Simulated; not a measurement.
A generated cell, not matched to a known phase here, of Mg(BeH$_{3}$)$_{2}$: P-3m1 (No. 164), hP9; a = b = 4.989 Å, c = 4.973 Å, α = β = 90.00°, γ = 120.00°; Be 2d (0.333, 0.667, 0.224); Mg 1a (0.000, 0.000, 0.000); H 6i (0.174, 0.348, 0.232). These are r2SCAN (plane waves to 500 eV, PAW, scalar-relativistic) values and carry that method's errors. Element references, the lowest calculated here: Be (P6₃/mmc), H (Pa-3, a generated molecular cell), Mg (P6₃/mmc); gases are represented by their molecular solids.

Question: What is the computed formation energy of this P-3m1 form of Mg(BeH3)2 from the elements (r2SCAN)?

Answer: 0.02 eV/atom.

The energy is set against the elements only, with no anion corrections. The binary hydrides MgH2 and BeH2 are not included, so it is not a distance to the convex hull. Values are rounded to 0.01 eV/atom. Not shown to be the ambient phase of their composition (a lower form may be missing, and a cell relaxed within its start's symmetry can be a saddle point): Mg(BeH3)2 (P-3m1). The compounds carry no spin polarisation.
